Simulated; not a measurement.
SrO (rock salt), relaxed and computed with several functionals (plane waves, PAW). Much of their spread follows the volume that each gives.

```json
[
 {"functional": "PBE", "V (Å³/atom)": "17.52", "B₀ by P(V) fit (GPa)": "84.5"},
 {"functional": "LDA", "V (Å³/atom)": "16.24", "B₀ by P(V) fit (GPa)": "?"},
 {"functional": "r²SCAN", "V (Å³/atom)": "17.17", "B₀ by P(V) fit (GPa)": "93.6"},
 {"functional": "HSE06", "V (Å³/atom)": "17.11", "B₀ by P(V) fit (GPa)": "92.5"}
]
```

**Question.** Fit a straight line to ln B₀ against ln V and predict the withheld value.

**Answer.** Least squares on the 3 shown rows: ln B₀ = -4.25 × ln V + (16.608), with a scatter of 1 %. For LDA this gives 117. The run itself gave 104. The three fitted volumes lie close together and LDA's lies well below them, so the slope is poorly fixed and this is a long extrapolation: the small scatter of the fit says little about its error here.

All cells were relaxed under the symmetry of their starts (and spin orders); stability against distortions was not tested throughout. Spin–orbit coupling is left out wherever it is not named.

Potentials: the later of the program's two PAW sets.

The program is a plane-wave DFT code.
